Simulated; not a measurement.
Method: PBEsol, scalar-relativistic; collinear spin; PAW, 420 eV, Γ-centred 10×10×8 mesh, 0.05 eV Gaussian smearing; PAW files: the program's generated set soft_2.

The calculation on XTe, where X is one element, gave:

```yaml
Space_group: P-6m2 (No. 187)
Conventional_cell: a = 3.687 Å, b = 3.687 Å, c = 4.520 Å, α = 90.00°, β = 90.00°, γ = 120.00°
Volume: 26.60 Å³/atom
Band_gap: zero (metallic)
Density_of_states_at_the_Fermi_level: 2.2 states/(eV·atom)
Magnetic_state: ferromagnetic (the only order tried)
Site_spin_moments: X 0.53 μB
Spin_moment_of_the_cell: 0.72 μB
f_electrons_orthogonalised_atomic_orbitals: X 1.70
Formation_energy_from_the_elements_0_K_uncorrected: -0.57 eV/atom
```

Sites: X on 1a, Te on 1f.

Which element is X?
A. Pa
B. Ac
C. Bi
D. Th

A. X is Pa, so the compound is PaTe.

This is a trial structure: such lanthanide and actinide compounds mostly take the rock-salt structure.

Spin–orbit coupling, which matters for such heavy elements, is left out. The run wasn't fully tested for a lower electronic state. Site moments are of spin, integrated over atomic spheres. Only parallel moments were tried, so the real magnetic order may be another.

Timing: 5 of the runs behind this (inputs of 2 atoms) took 21 to 29 s of wall time each (median 25 s), on 4 threads of Arm Neoverse V1. Launch command: `dft run input.yaml --threads 4 --pin off --max-ram 4096MiB --backend cpu --events-out ev --progress --plain --runs-dir out`. The hosts were shared, so the times are rough. The program was a development build.
